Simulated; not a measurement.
**Is this AlSiMo structure a true minimum?**

The cell was found from a structure generator's guess, not taken from experiment.

Level of theory: DFT PBE, scalar-relativistic, plane waves, PAW. Cutoff 420 eV; k points 14×14×10 on the computed 3-atom cell (Γ-centred); Gaussian smearing, width 0.10 eV; no spin polarisation.

The cell below (3 atoms, space group P4/mmm (No. 123)) is relaxed within its symmetry.

```cif
data_structure
_symmetry_space_group_name_H-M 'P 1'
_symmetry_Int_Tables_number 1
_cell_length_a 3.4604
_cell_length_b 3.4604
_cell_length_c 5.0161
_cell_angle_alpha 90.000
_cell_angle_beta 90.000
_cell_angle_gamma 90.000
_cell_volume 60.07
loop_
_atom_site_label
_atom_site_type_symbol
_atom_site_fract_x
_atom_site_fract_y
_atom_site_fract_z
_atom_site_occupancy
Al1 Al 0.00000 0.00000 0.00000 1
Si1 Si 0.50000 0.50000 0.50000 1
Mo1 Mo 0.00000 0.00000 0.50000 1
```

For the test a repeat of it with 6 atoms (edges 3.46, 5.02, 6.92 Å) was strained at random (σ = 1.5 % a component), the atoms were moved at random (σ = 0.15 Å), and all was relaxed again on a coarse 6×4×4 mesh (in the run’s order of axes) with 0.20 eV smearing, with no symmetry imposed.

Question: Does it come back?

Answer: It doesn't return. The energy falls by 333 meV/atom on that mesh, the volume changes by -9.3 %, and the end has space group Pmma (No. 51) at a loose tolerance. Relaxed again on an 8×10×8 mesh with 0.10 eV smearing, the new structure lies 322 meV/atom below the first (mesh in the axes of the run's cell; the cell below is made exact in the group named). Space group Pmma (No. 51), orthorhombic, a = 5.042 Å, b = 4.076 Å, c = 5.312 Å. Al has 4 Mo at 2.63–2.84 Å, 2 Al at 2.85 Å and 4 Si at 3.12 Å; Si has 4 Mo at 2.49 Å, 2 Si at 2.52 Å and 4 Al at 3.12 Å; around Mo lie 4 Si at 2.49 Å, 4 Al at 2.63–2.84 Å and 2 Mo at 2.87 Å.

```
CELL_PARAMETERS angstrom
5.04239 0.00000 0.00000
0.00000 4.07569 0.00000
0.00000 0.00000 5.31239
ATOMIC_POSITIONS crystal
Al 0.75000 0.50000 0.62452
Al 0.25000 0.50000 0.37548
Si 0.50000 0.00000 0.00000
Si 0.00000 0.00000 0.00000
Mo 0.75000 0.50000 0.12994
Mo 0.25000 0.50000 0.87006
```

Wall time of the runs, where recorded: PBE single point (6 atoms), 1.7 s; PBE cell relaxation (3 runs, 3 to 6 atoms), 10 to 74 s each. They ran on one thread of AMD EPYC 9R45 (Zen 5). Launch command: `dft run input.yaml --threads 1 --pin off --max-ram 2560MiB --backend cpu --events-out ev --progress --plain --runs-dir out`. The times give a sense of scale, and aren't a controlled comparison. The hosts were shared with other jobs. The program was a development build.
